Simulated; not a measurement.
A starting guess for Si₂Mo:

```
CELL_PARAMETERS angstrom
      1.75444    -6.92370     0.00000
      1.75444     6.92370     0.00000
      0.00000     0.00000     3.45244
ATOMIC_POSITIONS crystal
  Si 0.93900 0.06100 0.75000
  Si 0.06100 0.93900 0.25000
  Si 0.25000 0.75000 0.75000
  Si 0.75000 0.25000 0.25000
  Mo 0.60400 0.39600 0.75000
  Mo 0.39600 0.60400 0.25000
```

Q: What pressure and largest force component does plane-wave PAW PBE find here?

A: 2.9 GPa and 1.53 eV/Å.

Q: Cell and atoms are relaxed under the start's symmetry. What changes?

A: The volume grows by 0.2 % and the energy changes by -78 meV/atom; space group Cmcm. Structure at the end of this first relaxation, on a coarse k-mesh:
```
CELL_PARAMETERS angstrom
      1.97258    -6.44224     0.00000
      1.97258     6.44224     0.00000
      0.00000     0.00000     3.30587
ATOMIC_POSITIONS crystal
  Si 0.93016 0.06984 0.75000
  Si 0.06984 0.93016 0.25000
  Si 0.24022 0.75978 0.75000
  Si 0.75978 0.24022 0.25000
  Mo 0.60785 0.39215 0.75000
  Mo 0.39215 0.60785 0.25000
```

The cell is a constructed one: a structure type filled with these elements; neither database checked (COD, Materials Project) lists it. It is not the phase usual at ambient conditions (space group No. 139). The cell was relaxed with PBE under the symmetry of its start; its stability against distortions is not shown here. No spin polarisation was allowed.

Potentials: the later of the program's two PAW sets.
